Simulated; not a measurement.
Data:

HgBr$_{2}$:
```yaml
crystal:
  lattice:
    - [2.27525, -3.43387, 0.00000]
    - [2.27525, 3.43387, 0.00000]
    - [0.00000, 0.00000, 12.60079]
  atoms:
    - { symbol: Hg, position: [0.16331, 0.83669, 0.50396] }
    - { symbol: Hg, position: [0.83669, 0.16331, 0.00396] }
    - { symbol: Br, position: [0.89159, 0.10841, 0.63415] }
    - { symbol: Br, position: [0.10841, 0.89159, 0.13415] }
    - { symbol: Br, position: [0.56450, 0.43550, 0.87390] }
    - { symbol: Br, position: [0.43550, 0.56450, 0.37390] }
```

This is the r²SCAN+D4-relaxed structure.

All from plane-wave PAW r²SCAN+D4, unless another level is named. Predict the hole effective mass.

0.76, 1.5, 5.2 mₑ (principal values).

What about the smallest direct gap on the standard path?

2.80 eV.

Next, the electron effective mass?

0.35, 0.38, 0.56 mₑ (principal values).

Give the conduction-band minimum.

at Γ.

Space group Cmc2_1. The workflow started from an entry of the Crystallography Open Database (COD). Whether it is the stable phase at ambient conditions was not checked. The cell was relaxed with r²SCAN+D4 under the symmetry of its start; whether a distortion lowers the energy is not shown. Spin–orbit coupling is left out wherever it is not named.

Potentials: the later of the program's two PAW sets.
